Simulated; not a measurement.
# How the vibrations of TiAl change with volume

All numbers below come from an electronic-structure code, DFT PBEsol, scalar-relativistic, plane waves, PAW. Plane waves to 420 eV; Γ-centred k mesh 14×14×10; Fermi-Dirac smearing of 0.15 eV. No spin polarisation. Phonons by linear response, acoustic sum rule imposed.

Equilibrium structure at this level:
```
Ti Al
1.0
     2.79672    0.00000    0.00000
     0.00000    2.79672    0.00000
     0.00000    0.00000    4.04227
Ti Al
1 1
Cartesian
  0.0000 0.0000 0.0000
  1.3984 1.3984 2.0211
```

In a metal, frequencies depend on the k mesh and the smearing, soft modes most.

Cells at 0.98 and 1.02 times the equilibrium volume were relaxed in shape and atoms as far as symmetry leaves them free; γ = −d ln ν / d ln V, modes matched by rank.

(1) Give the optical frequencies at Γ (cm⁻¹) at the three volumes and the mode Grüneisen parameters.

(2) What pressures hold the two strained cells, and what bulk modulus follows?

Answers

(1)
```tsv
0.98 V	V	1.02 V	γ	degeneracy
276	269	261	1.45	2
324	312	301	1.89	1
```

(2) 2.51 GPa at 0.98 V and -2.27 GPa at 1.02 V, so B = −dP/d ln V ≈ 119 GPa.

Cost: 6 runs of about 3.1 core-minutes in all, on AMD EPYC 7R43 (Zen 3) (shared hosts).